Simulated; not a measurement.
PbI₂:
```
CELL_PARAMETERS angstrom
      4.46727     0.00000     0.00000
     -2.23363     3.86877     0.00000
      0.00000     0.00000    34.00055
ATOMIC_POSITIONS crystal
  Pb 0.00000 0.00000 0.85300
  Pb 0.33333 0.66667 0.45282
  Pb 0.33333 0.66667 0.65249
  Pb 0.33333 0.66667 0.25317
  Pb 0.33333 0.66667 0.05350
  I  0.66667 0.33333 0.10835
  I  0.66667 0.33333 0.70730
  I  0.00000 0.00000 0.19835
  I  0.33333 0.66667 0.79818
  I  0.66667 0.33333 0.50765
  I  0.00000 0.00000 0.99869
  I  0.66667 0.33333 0.30800
  I  0.66667 0.33333 0.90783
  I  0.00000 0.00000 0.39800
  I  0.00000 0.00000 0.59766
```

Relaxed with LDA. Special points in fractions of this cell's reciprocal vectors: Γ (0.000, 0.000, 0.000); M (0.500, 0.000, 0.000); K (0.333, 0.333, 0.000); A (0.000, 0.000, 0.500); L (0.500, 0.000, 0.500); H (0.333, 0.333, 0.500).

Task: List the band energies nearest the valence-band maximum at these points for LDA (plane waves, PAW).

Result: In eV from the valence-band maximum; about four levels below and three above (degenerate sets whole), none deeper than 8.9 eV; points with the same levels are listed once.

| k | below | above |
|---|---|---|
| Γ | -0.50 -0.49 -0.07 -0.06 | 1.94 1.95 2.12 |
| M | -0.94 -0.77 -0.72 -0.55 | 2.50 2.66 2.68 |
| K | -0.76 -0.49 -0.42 -0.29 | 3.03 3.04 3.05 |
| A | -0.77 -0.25 -0.24 0.00 | 1.91 2.03 2.03 |
| L | -0.94 -0.91 -0.72 -0.54 | 2.53 2.57 2.80 |
| H | -0.67 -0.49 -0.49 -0.26 | 2.93 3.01 3.31 |

Space group P3m1. The workflow started from a Materials Project entry (that database holds measured and hypothetical structures alike); the Crystallography Open Database files this formula in space group No. 156, but the cells were not matched. It is not the phase usual at ambient conditions (space group No. 164). Symmetry was held in the LDA relaxation; its stability against distortions is not shown here. A crystal of weakly bound layers computed without a dispersion correction: the cell and the soft elastic constants depend strongly on that. Spin–orbit coupling is left out wherever it is not named.

Potentials: the later of the program's two PAW sets.
